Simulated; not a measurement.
**MnO: forces and stress**

Structure: MnO in a typed cell, space group Cm, 4 atoms, 10.98 Å³ an atom.

```
Mn O
1.0
     4.44500    2.22250    2.22250
     2.22250    4.44500    2.22250
     2.22250    2.22250    4.44500
Mn O
2 2
Direct
  0.99599 0.99599 0.00802
  0.49599 0.49599 0.50803
  0.26378 0.26378 0.22245
  0.76378 0.76378 0.72245
```

Method: PBE, scalar-relativistic with Dirac core shells (Mn 2p), point nuclei, basis target 0.025 meV an atom; all-electron LAPW (development build of 0.2). Sampling: 4×4×4 Γ-centred k-points, fixed occupations. Collinear spin, started from 5, -5, 0, 0 μB on the atoms as listed. This is a sparse mesh, and the values belong to it. The magnetic state is the lowest met from this start; another order may lie lower. Atoms are numbered as listed.

Q: What forces and stress does this run give? Where do the moments end?

A: 
Forces in eV/Å:
```
Mn1  0.007  0.007 -0.026
Mn2  0.007  0.007 -0.026
O3  -0.007 -0.007  0.026
O4  -0.007 -0.007  0.026
```

Stress tensor (GPa, compression positive), pressure -0.33 GPa:
```
-0.55 -1.76 -1.78
-1.76 -0.55 -1.78
-1.78 -1.78  0.12
```

Absolute spin moment 9.05 μB a cell, net 0.00; in the spheres Mn1 4.27, Mn2 -4.27.

Cost: the PBE single point behind this (4 atoms in its input) needed 4.2 min of wall time on one thread (processor not recorded). The command was `dft run in.yaml --backend cpu --pin off --plain --threads 1 --events-out e.ndjson --runs-dir o`. The host was shared with other jobs.
